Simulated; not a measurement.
Relaxed candidate structures of Te$_{2}$Mo:

A. P4/nmm, origin choice 1 (No. 129), tP6; a = b = 4.4391 Å, c = 7.2881 Å, α = β = γ = 90.00°; Mo 2c (0.500, 0.000, 0.278); Te 2b (0.500, 0.500, 0.500); Te 2c (0.000, 0.500, 0.111)

B. Fm-3m (No. 225), cF12, AFLOW prototype AB2_cF12_225_a_c (C1, as in CaF2); a = b = c = 6.6394 Å, α = β = γ = 90.00°; Mo 4a (0.000, 0.000, 0.000); Te 8c (0.250, 0.250, 0.250)

C. P4₂/mnm (No. 136), tP6; a = 6.627 Å, b = 6.627 Å, c = 3.649 Å, α = 90.00°, β = 90.00°, γ = 90.00°; Mo 2a (0.000, 0.000, 0.000); Te 4g (0.213, 0.213, 0.500)

D. P4/mmm (No. 123), tP3; a = b = 5.427 Å, c = 2.926 Å, α = β = γ = 90.00°; Mo 1a (0.000, 0.000, 0.000); Te 2f (0.000, 0.500, 0.000)

E. P2₁/c (No. 14), mP12; a = 6.6562 Å, b = 6.2066 Å, c = 7.4169 Å, α = γ = 90.00°, β = 104.36°; Mo 4e (0.291, 0.051, 0.204); Te 4e (0.045, 0.252, 0.400); Te 4e (0.552, 0.250, 0.014)

F. I4₁/amd, origin choice 1 (No. 141), tI12; a = 5.1733 Å, b = 5.1733 Å, c = 14.1866 Å, α = 90.00°, β = 90.00°, γ = 90.00°; Mo 4b (0.000, 0.000, 0.500); Te 8e (0.000, 0.000, 0.306)

Task: Put the candidates in order of energy per atom, lowest first, for r2SCAN (plane waves to 500 eV, PAW, scalar-relativistic).

Result: C (reference), E (+0.04 eV/atom), F (+0.18 eV/atom), B (+0.22 eV/atom), A (+0.35 eV/atom), D (+0.57 eV/atom)

The lowest structure calculated, P6₃/mmc, hP6, AFLOW prototype AB2_hP6_194_c_f (C7, as in MoS2), is not among these; it lies 0.38 eV/atom below the lowest of them. Probably no minimum, since a slightly shaken restart fell lower: P4/nmm, tP6 (by 0.45 eV/atom, to P2₁/m); Fm-3m, cF12, AFLOW prototype AB2_cF12_225_a_c (C1, as in CaF2) (by 0.10 eV/atom, to C2/m). 1 run with a doubtful electronic state, a coarser numerical grid, an end not at rest or a source that can't be used is left out. 3 generated cells of layers, chains or molecules, poorly bound without dispersion, are left out. Each run could gain symmetry but not lose that of its start, so entries can be saddle points. All of these are generated cells (placed on structure types, drawn at random, substituted or restacked) that were not matched to a known phase here. Static energies at zero pressure. The runs use different k-meshes, so differences are rounded accordingly. No spin polarisation in the result. A magnetic state may lie lower.
